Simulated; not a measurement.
**Formation energy of AcBi, relaxed from a wurtzite start to space group P6_3/mmc (read at 0.02 Å)**

Method: PBEsol, scalar-relativistic; no spin polarisation; PAW, 600 eV, 6×6×6 k-mesh, Gaussian smearing of 0.05 eV. The datasets are the program's generated set soft_2.

The cell came from substitution into a structure type; no database entry of this phase was matched, which doesn't show that none exists.

The structure is hexagonal, space group P6_3/mmc (No. 194). The conventional cell has a = 5.756 Å, b = 5.756 Å, c = 6.746 Å, α = 90.00°, β = 90.00°, γ = 120.00°. Around Ac (site symmetry -6m2) lie 5 Bi at 3.32 to 3.37 Å. Bi (site symmetry -6m2) has 5 Ac at 3.32 to 3.37 Å as nearest neighbours. (Neighbours are counted to 15 % beyond the shortest distance.)

The elements were computed in their standard states with the same datasets, cutoff and functional (metals past bismuth relaxed, though not below 94.5 % of their measured volumes, the rest of the way estimated from pressure and bulk modulus). Total energies depend on the potentials used, so only differences within one code and one set of settings carry meaning.

Energy of the relaxed cell (4 atoms, smearing extrapolated to zero): -56203.707 eV. Elements, in eV/atom: Ac -15858.377, Bi -12242.003.

Task: What is the formation energy?

Result: [-56203.707 − (2 × -15858.377 + 2 × -12242.003)] / 4 = -0.74 eV/atom, or -71 kJ per mole of atoms.

The value is for 0 K, without zero-point energy. A negative value shows stability against the elements alone, not against other compounds or structures.

Formal charges Ac³⁺, Bi³⁻ balance and leave closed shells on every ion, yet the run finds no gap: the anions' valence bands overlap the cations' empty bands by 0.1 eV on the mesh. Semilocal functionals make gaps too small, by up to about 1 eV in such compounds, so the real crystal may have a narrow gap or be a semimetal.

For elements this heavy, spin–orbit coupling would shift levels and gaps; it isn't included here.

The PBEsol single point behind this (4 atoms in its input) needed 48 s of wall time on 4 threads (processor not recorded). The program was a development build.
